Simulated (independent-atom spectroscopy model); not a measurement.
Calculated for a thin film: kinematic factor at the mean atomic weight, Rutherford cross section in the laboratory frame with L'Ecuyer screening, area = atoms × cross section. Energy loss, isotope splitting and nuclear resonances are left out, resolution is ideal, and atoms about as light as the ion give no peak. Conditions: 1 MeV ⁴He ions, scattering angle 150°.

**Question.** Which composition gives this spectrum?

```tsv
energy (keV)	relative intensity
655	28.5
750	12.8
894	100.0
```

In this model the signal per atom, relative to the largest, is 0.0951 for the peak at 655, 0.191 for the peak at 750, 1.00 for the peak at 894.

A. CsCrCl₃
B. Cs₂CrCl₄
C. Cs₂Cr₂Cl₉
D. Cs₃Cr₂Cl₉

**Answer.** D. Assignments: 655 Cl, 750 Cr, 894 Cs. Intensity over signal per atom gives Cl 28.5/0.0951 ≈ 300, Cr 12.8/0.191 ≈ 67, Cs 100.0/1.00 ≈ 100, in the ratio 9 : 2 : 3.
